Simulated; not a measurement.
Geometry optimisation: input, command and trajectory.

```yaml
crystal:
  lattice:
    - [0.0, 3.2110355627, 3.2110355627]
    - [3.2110355627, 0.0, 3.2110355627]
    - [3.2110355627, 3.2110355627, 0.0]
  atoms:
    - { symbol: Zr, position: [0.25, 0.25, 0.25] }
    - { symbol: Zr, position: [0.75, 0.75, 0.75] }
    - { symbol: Cd, position: [0.0, 0.0, 0.0] }
basis:
  ecutwfc: 420
kpoints:
  mp_grid: { grid: [6, 6, 6] }
hamiltonian:
  xc: pbe
scf:
  occupations: { method: gaussian, width: 0.1 }
  lower_state_search: "off"
output:
  forces: true
  stress: true
  eigenvalues: true
relax:
  adjacent_minimum: "off"
  f_tol: 0.04
  max_steps: 70
  cell: { stress_tol: 0.4 }
```

```bash
dft run input.yaml --threads 1 --pin off --max-ram 2560MiB --backend cpu --events-out ev --progress --plain --runs-dir out
```

All numbers below come from DFT PBE, scalar-relativistic, plane waves, PAW.

Of 3 frames 3 are shown, positions in Å and forces in eV/Å; the SCF threshold varies from step to step. Steps run on the plane waves of an earlier cell, with a Pulay correction in the pressure. The basis is chosen afresh for the last frame, the zero of the energies, and at times for earlier ones too; energy and pressure step there, also at an unchanged geometry.

```xyz
3
Lattice="0.0000 3.2110 3.2110 3.2110 0.0000 3.2110 3.2110 3.2110 0.0000" Properties=species:S:1:pos:R:3:forces:R:3 pbc="T T T" step=1 free_energy_over_end_meV_per_atom=153.89 pressure_GPa=15.95
Zr    1.6055    1.6055    1.6055    0.0000    0.0000    0.0000
Zr    4.8166    4.8166    4.8166    0.0000    0.0000    0.0000
Cd    0.0000    0.0000    0.0000    0.0000    0.0000    0.0000
3
Lattice="0.0000 3.3676 3.3676 3.3676 0.0000 3.3676 3.3676 3.3676 0.0000" Properties=species:S:1:pos:R:3:forces:R:3 pbc="T T T" step=2 free_energy_over_end_meV_per_atom=0.69 pressure_GPa=0.39
Zr    1.6838    1.6838    1.6838    0.0000    0.0000    0.0000
Zr    5.0514    5.0514    5.0514    0.0000    0.0000    0.0000
Cd    0.0000    0.0000    0.0000    0.0000    0.0000    0.0000
3
Lattice="0.0000 3.3676 3.3676 3.3676 0.0000 3.3676 3.3676 3.3676 0.0000" Properties=species:S:1:pos:R:3:forces:R:3 pbc="T T T" step=3 free_energy_over_end_meV_per_atom=0.00 pressure_GPa=0.40
Zr    1.6838    1.6838    1.6838    0.0000    0.0000    0.0000
Zr    5.0514    5.0514    5.0514    0.0000    0.0000    0.0000
Cd    0.0000    0.0000    0.0000    0.0000    0.0000    0.0000
```

The start puts this composition into another compound's structure type, which needn't suit it. At the end the space group is Fm-3m (tolerance 0.05 Å).

Time: 3.1 s on 1 thread of Intel(R) Xeon(R) 6975P-C (Granite Rapids) (shared host), peak memory 0.42 GiB.

The k mesh is coarse.